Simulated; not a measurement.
Each is relaxed and computed with DFT-PBE with PAW potentials. Which is the only one with a gap?
A. SiC2, P4_2/mmc (Si on 2e, C on 4i)
B. AlRu2C, P6_3/mmc (Al on 2d, Ru on 4f, C on 2a)
C. SiSnGeC, R3m (C on 3a, Si on 3a, Ge on 3a, Sn on 3a)
D. SiC, 6H polytype

D, SiC, 6H polytype. SiC: gap 2.02 eV (indirect); SiSnGeC: metal; SiC2: metal; AlRu2C: metal. Typed or built starts, not in the databases checked: SiSnGeC, R3m (C on 3a, Si on 3a, Ge on 3a, Sn on 3a); SiC2, P4_2/mmc (Si on 2e, C on 4i); AlRu2C, P6_3/mmc (Al on 2d, Ru on 4f, C on 2a). All cells were relaxed under the symmetry of their starts (and spin orders); stability against distortions was not tested throughout. Rows with no word on spin ran without spin polarisation. Spin–orbit coupling is left out wherever it is not named.

Potentials: the earlier of the program's two PAW sets.
